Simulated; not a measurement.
Be₅Pt:
```
CELL_PARAMETERS angstrom
      0.00000     2.98040     2.98040
      2.98040     0.00000     2.98040
      2.98040     2.98040     0.00000
ATOMIC_POSITIONS crystal
  Be 0.75000 0.75000 0.75000
  Be 0.87343 0.37552 0.37552
  Be 0.37552 0.37552 0.37552
  Be 0.37552 0.37552 0.87343
  Be 0.37552 0.87343 0.37552
  Pt 0.00000 0.00000 0.00000
```

Relaxed with r²SCAN. Special points in fractions of this cell's reciprocal vectors: Γ (0.000, 0.000, 0.000); X (0.500, 0.000, 0.500); U (0.625, 0.250, 0.625); K (0.375, 0.375, 0.750); L (0.500, 0.500, 0.500); W (0.500, 0.250, 0.750).

Question: List the band energies nearest the valence-band maximum at these points for r²SCAN in a plane-wave PAW code.

Answer: In eV from the valence-band maximum; about four levels below and three above (degenerate sets whole), none deeper than 8.9 eV; points with the same levels are listed once.

```tsv
k	below	above
Γ	-4.25 -0.39 -0.39 -0.39	2.64 3.37 3.37 3.37
X	-4.71 -4.71 -4.53 -4.53 -2.18	0.13 5.39 6.42 6.42
U	-4.30 -4.03 -3.31 -1.83	0.73 3.95 4.73
L	-4.90 -4.90 -3.24 -2.01 -2.01	2.51 2.51 3.47
W	-4.61 -4.49 -3.42 -0.63	0.16 3.57 4.13
```

Space group F-43m. The workflow started from a Materials Project entry (that database holds measured and hypothetical structures alike); the Crystallography Open Database copy checked does not list it. The structure is of the ordered AuBe₅ type. Its standing as an ambient phase is unchecked. The r²SCAN relaxation kept the symmetry of its start; its stability against distortions is not shown here. The run is not spin-polarised. Scalar-relativistic: spin–orbit coupling is off unless named, which matters more the heavier the elements.

Potentials: the later of the program's two PAW sets.
